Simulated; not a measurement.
CsPbCl3 (cubic perovskite, Pm-3m) at seven volumes, HSE06 in a plane-wave PAW code, scaled uniformly. One row is withheld.

| V (Å³/atom) | P (GPa) | gap on the k-mesh (eV) |
|---|---|---|
| 33.815 | 2.74 | 2.38 |
| 34.930 | 1.66 | 2.56 |
| 36.045 | ? | ? |
| 37.160 | 0.00 | 2.86 |
| 38.274 | -0.64 | 2.98 |
| 39.389 | -1.18 | 3.10 |
| 40.504 | -1.63 | 3.19 |

**Question.** Fit the shown pressures and predict the withheld one.

**Answer.** P = (3/2)B₀(x^(7/2) − x^(5/2))[1 + (3/4)(B′ − 4)(x − 1)] with x = (V₀/V)^(2/3). Least squares on the six rows gives V₀ = 37.157 Å³/atom, B₀ = 23.2 GPa, B′ = 4.76. At V = 36.045, x = 1.0205 and P = 0.76 GPa. The run itself gave 0.76 GPa.

**Question.** Do the same for the gap.

**Answer.** A parabola in y = ln(V/V₀) gives E_g = 2.86 + (4.4)y + (-7)y² eV; at y = -0.0304 that is 2.72 eV. The run gave 2.72 eV.

This is a known high-temperature phase of the composition, computed here with static atoms (no temperature) at the pressures of the table. The HSE06 relaxation kept the symmetry of its start; whether a distortion lowers the energy is not shown. Spin–orbit coupling is left out wherever it is not named.

Potentials: the later of the program's two PAW sets.
